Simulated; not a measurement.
According to PBE (plane waves, PAW), ZrO2 in the tetragonal phase (P4_2/nmc; Zr on 2a, O on 4d) relaxes to a = 3.621 Å, c = 5.283 Å. Its formation energy from the elements is -3.37 eV/atom, with no fitted shifts.

The Kohn–Sham gap is 4.04 eV (indirect). The valence maximum lies on the M–Γ line, 54 % of the way from M and the conduction minimum at Γ. Electrons at the band edge weigh 0.61, 0.61, 2.3 mₑ (principal values). The hole mass is 0.72, 2.1, 8.4 mₑ (principal values).

The bulk modulus is 153 GPa.

This is a known high-temperature phase of the composition, computed here at zero pressure and temperature. Symmetry was held in the PBE relaxation; its stability against distortions is not shown here. The run is not spin-polarised. The references are the lowest solids computed at this level, not always the standard phases (solids in place of the gases). Scalar-relativistic: spin–orbit coupling is off unless named, which matters more the heavier the elements.

Potentials: the later of the program's two PAW sets.
